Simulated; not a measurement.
## ZrIr3: computed property card

ZrIr3 (Cu3Au type, Pm-3m), a = b = c = 3.9769 Å, α = β = γ = 90.00°.

Space group Pm-3m (No. 221), Cu3Au type; conventional cell a = b = c = 3.9769 Å, α = β = γ = 90.00°.

Method: PBE (plane waves, PAW). The cell and atoms are relaxed at this level. Other levels are named where they apply.

### Cell and energy

- Volume per atom: 15.72 Å³
- Density: 17.63 g/cm³
- Formation energy from the elements (no fitted shifts): -0.74 eV/atom

### Electronic structure

- Electronic character = metallic (no gap)
- Density of states at the Fermi level = 0.73 states/eV per atom (mean over ±0.08 eV)
- Gap with spin–orbit coupling = none (metallic)

### Mechanics

- Bulk modulus (Birch–Murnaghan fit): 269 GPa
- Pressure derivative B′: 4.8
- Elastic constants (relaxed ions, GPa): C11 = 405, C12 = 202, C44 = 200
- Mechanical stability: stable (all eigenvalues of C positive)
- Hill bulk and shear moduli: 269 and 152 GPa
- Young's modulus: 385 GPa
- Poisson's ratio: 0.26
- Debye temperature from the elastic constants: 388 K

### Phonons

- Highest zone-centre frequency: 200 cm⁻¹
- Zone-centre stability: no imaginary mode at Γ

### Charges

- Bader charges: Zr +1.75, Ir -0.58 e

The first step of the workflow began from a Materials Project structure, measured or hypothetical; the Crystallography Open Database files this formula in space group No. 221, but the cells were not matched. Whether it is the stable phase at ambient conditions was not checked. Symmetry was held in the PBE relaxation. No spin polarisation was allowed. As this level gives no gap, shear constants depend on the k-mesh and smearing (Fermi–Dirac, 0.1 eV here). As this level gives no gap, phonon frequencies hold no LO–TO term and depend on the k-mesh and smearing (Fermi–Dirac, 0.1 eV here). The references are the lowest solids computed at this level, not always the standard phases. Scalar-relativistic: spin–orbit coupling is off unless named, which matters more the heavier the elements.

Potentials: the later of the program's two PAW sets.
